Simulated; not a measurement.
**EuOs (CsCl-type structure)**

The computed numbers are results of PBE+U (U_eff = 6 eV on Eu 4f), scalar-relativistic (collinear spin) in a plane-wave PAW code at 420 eV, Γ-centred 8×8×8 mesh, 0.05 eV Gaussian smearing; PAW files: the program's generated set soft_2.

```yaml
crystal:
  lattice:
    - [3.52228, 0.00000, 0.00000]
    - [0.00000, 3.52228, 0.00000]
    - [0.00000, 0.00000, 3.52228]
  atoms:
    - { symbol: Eu, position: [0.00000, 0.00000, 0.00000] }
    - { symbol: Os, position: [0.50000, 0.50000, 0.50000] }
```

The start was a prototype's sites filled with these elements, not a measured cell.

The geometry is fixed. Moments are started on Eu in several ways. q is the propagation vector of an order in a doubled cell, in units of this cell's reciprocal vectors; doubled cells take an equivalent mesh or are counted from a ferromagnetic run in the same cell, unless said otherwise. Energies count from the first row, the state in which the cell was relaxed.

The starts:
- ferromagnetic
- no spin polarisation
- antiparallel, q = (0, 0, 1/2)
- antiparallel, q = (0, 1/2, 1/2)
- antiparallel, q = (1/2, 1/2, 1/2)

(1) Which start ends lowest?

Answer:

(1) Lowest: ferromagnetic.

```json
{"start": "ferromagnetic", "largest typed moment (μB)": "7.42*", "ΔE (meV/atom)": "0.0", "gap on the mesh (eV)": "metal", "P (GPa)": "0.0", "final spin moments (μB)": "Eu 6.74; Os -1.05"}
{"start": "no spin polarisation", "largest typed moment (μB)": "0.00", "ΔE (meV/atom)": "3985.7", "gap on the mesh (eV)": "metal", "P (GPa)": "-7.7", "final spin moments (μB)": "none"}
{"start": "antiparallel, q = (0, 0, 1/2)", "largest typed moment (μB)": "7.00*", "ΔE (meV/atom)": "38.3", "gap on the mesh (eV)": "metal", "P (GPa)": "-2.0", "final spin moments (μB)": "Eu 6.61, -6.61"}
{"start": "antiparallel, q = (0, 1/2, 1/2)", "largest typed moment (μB)": "7.00*", "ΔE (meV/atom)": "47.1", "gap on the mesh (eV)": "metal", "P (GPa)": "-0.7", "final spin moments (μB)": "Eu 6.71, -6.71"}
{"start": "antiparallel, q = (1/2, 1/2, 1/2)", "largest typed moment (μB)": "7.00*", "ΔE (meV/atom)": "40.7", "gap on the mesh (eV)": "metal", "P (GPa)": "-0.8", "final spin moments (μB)": "Eu 6.74, -6.74"}
```

A star marks runs that didn't start from the typed moments alone: they went on from the state of an earlier run.

The program noted a lower state or an instability beside: antiparallel, q = (0, 1/2, 1/2); antiparallel, q = (1/2, 1/2, 1/2). The lower rows of the table may be what it saw.

The moments on the other atoms differ between rows, so the energies hold more than the order of the magnetic atoms.

The row without spin polarisation prices the pairing of the open shell's electrons, in one of several fillings that the shell can take under U, not a magnetic ordering energy.

Only orders that fit these small cells were tried, so the real crystal's order may be another.

With a Hubbard U or exact exchange the result depends on the state in which the open shell ends, and a lower one can't be excluded. Scalar-relativistic only: spin–orbit splittings of the heavy atoms' levels are missing. Site moments are of spin, integrated over atomic spheres.

Cost: 7 of the runs behind this (inputs of 2 to 4 atoms) needed 4.3 to 42 s of wall time each (median 14 s), on 2 threads of Arm Neoverse V2. Launch command: `dft run input.yaml --threads 2 --pin off --max-ram 2662MiB --backend cpu --events-out ev --progress --plain --runs-dir out`. The hosts were shared, so the times are rough. The program was a development build.
